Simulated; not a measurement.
Clean, relaxed (100) surface of AlRu, space group Pm-3m (No. 221) (top face towards +c; atoms held fixed, by place in the list: 1, 2, 3):

```
CELL_PARAMETERS angstrom
2.97641 0.00000 0.00000
0.00000 2.97641 0.00000
0.00000 0.00000 25.92922
ATOMIC_POSITIONS crystal
Ru 0.50000 0.50000 0.32782
Al 0.00000 0.00000 0.38521
Ru 0.50000 0.50000 0.44261
Al 0.00000 0.00000 0.49910
Ru 0.50000 0.50000 0.55597
Al 0.00000 0.00000 0.61289
Ru 0.50000 0.50000 0.66690
```

Method: DFT PBEsol, scalar-relativistic, plane waves, PAW. Plane waves to 420 eV, a k mesh through Γ of 10×10×1 on the computed 7-atom cell and Gaussian smearing (0.10 eV); no spin polarisation. The cell repeats along c with a dipole correction in the vacuum.

B (atom) is put at the top (Ru) at (0.50, 0.50) site, one adsorbate per 8.9 Å², and relaxed. E_ads counts from the clean slab and the free adsorbate (spin-polarised where it has unpaired electrons); negative means bound. Heights count from the highest slab atom after relaxation. Bonded neighbours lie within 1.25 times the sum of covalent radii (1.35 for H) and, on that scale, within 12 % of the closest. With the adsorbate the cell is lengthened along c to keep the vacuum.

Q: How strongly does it bind, and where does its anchoring atom end?

A: -4.61 eV; at (0.50, 0.50), 1 bonded neighbour (Ru).

Q: How high does its anchoring atom sit over the highest slab atom, and what is the shortest contact with the surface?

A: 1.83 Å; B–Ru 1.82 Å.

Q: The clean face has a work function of 4.45 eV. How does the adsorbate change it?

A: By +1.07 eV.

Each end is the local minimum or symmetric point that its start leads to.

The adsorbed runs have no spin polarisation, so weakly bound open-shell ends lie too high.

Wall-clock times, where recorded: PBEsol cell relaxation (2 atoms), 27 s on one thread of Intel Xeon at 2.5 GHz (Skylake/Cascade Lake); PBEsol relaxation (4 runs, 7 to 8 atoms), 40 to 94 s each on 2 threads of Intel Xeon Platinum 8375C (Ice Lake); PBEsol single point, 2.8 min on one thread (processor not recorded). Each time covers all that its run computed. Some hosts were shared, so the times are rough. The program was a development build.
